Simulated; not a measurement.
Zr:
```
Zr
1.0
    4.97146     0.00000     0.00000
   -2.48573     4.30541     0.00000
    0.00000     0.00000     3.10831
Zr
3
Direct
  0.00000   0.00000   0.50000
  0.33333   0.66667   0.00000
  0.66667   0.33333   0.00000
```

Relaxed with PBE+D3(BJ). Special points in fractions of this cell's reciprocal vectors: Γ (0.000, 0.000, 0.000); M (0.500, 0.000, 0.000); K (0.333, 0.333, 0.000); A (0.000, 0.000, 0.500); L (0.500, 0.000, 0.500); H (0.333, 0.333, 0.500).

Problem. List the band energies nearest the Fermi level at these points for plane-wave PAW PBE+D3(BJ).

Solution. In eV from the Fermi level; about four levels below and three above (degenerate sets whole), none deeper than 8.9 eV; points with the same levels are listed once.

| k | below | above |
|---|---|---|
| Γ | -0.49 -0.49 -0.44 -0.44 -0.16 | 0.87 1.68 1.68 |
| M | -0.66 -0.63 -0.51 -0.01 | 0.73 1.12 1.76 |
| K | -3.00 -3.00 -0.51 -0.51 -0.07 | 0.25 0.71 0.71 |
| A | -2.11 -1.97 -1.97 -1.34 | 1.23 1.23 1.73 1.73 |
| L | -2.03 -1.57 -0.83 -0.47 | 0.29 0.95 1.33 |
| H | -1.59 -1.59 -1.14 -1.07 -1.07 | 0.55 0.55 0.95 0.95 |

Space group P6/mmm. This is a known high-pressure phase of the composition, computed here at zero pressure and temperature. The PBE+D3(BJ) relaxation kept the symmetry of its start; its stability against distortions is not shown here. No spin polarisation was allowed. The pairwise dispersion correction was not fitted to metals. Spin–orbit coupling is left out wherever it is not named.

Potentials: the later of the program's two PAW sets.
